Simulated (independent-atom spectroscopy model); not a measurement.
# Electron backscattering and penetration of PrGa

Material: PrGa, density 6.611 g/cm³ (from a cell in the Crystallography Open Database). Monte Carlo simulation with 6000 electron tracks, free-atom Dirac elastic cross sections and the Joy-Luo stopping power; no straggling, secondaries or channelling.

Beam tilt 0° from the normal.

```csv
beam (keV),backscatter coefficient,mean exit energy / beam energy,depth holding 99 % of tracks (nm),median deposition depth (nm),radius holding 90 % of exits (nm)
7,0.39,0.73,270,81,140
10,0.38,0.74,470,140,240
50,0.41,0.74,6500,1900,3500
```

Run: 2.3 s of CPU time on 1 thread of Intel(R) Xeon(R) Processor @ 2.60GHz (shared host), peak memory 0.87 GiB.
